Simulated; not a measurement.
The end point of a relaxation of AlN. Space group Fm-3m (No. 225), rock salt type. These are PBE (plane waves to 420 eV, PAW, scalar-relativistic) values and carry that method's errors.

```cif
data_Al4N4
_chemical_formula_sum 'Al4 N4'
_space_group_name_H-M_alt 'Fm-3m'
_space_group_IT_number 225
_space_group_name_Hall '-F 4 2 3'
_cell_length_a 4.06977
_cell_length_b 4.06977
_cell_length_c 4.06977
_cell_angle_alpha 90.000
_cell_angle_beta 90.000
_cell_angle_gamma 90.000
loop_
_atom_site_label
_atom_site_type_symbol
_atom_site_symmetry_multiplicity
_atom_site_Wyckoff_symbol
_atom_site_fract_x
_atom_site_fract_y
_atom_site_fract_z
_atom_site_occupancy
Al1 Al 4 a 0.00000 0.00000 0.00000 1
N1 N 4 b 0.50000 0.50000 0.50000 1
```
(The calculation used a cell of 2 atoms; values per cell refer to that cell.)

| Item | Value |
|---|---|
| Volume per atom | 8.43 Å³ |
| Band gap | 4.44 eV, indirect (valence top at Γ, conduction bottom at X) (no spin-orbit coupling) |
| Smallest direct gap | 5.39 eV at Γ |
| Shortest distances | Al–N 2.03 Å; Al–Al 2.88 Å; N–N 2.88 Å |
| k-mesh | 14×14×14 |

No spin polarisation in the result.

The run could not lose the symmetry of its start; a randomly shaken copy of 4 atoms returns to this structure.

The relaxed structure has the type that AlN is known to take under pressure; here it was relaxed at zero pressure, from a generated start.
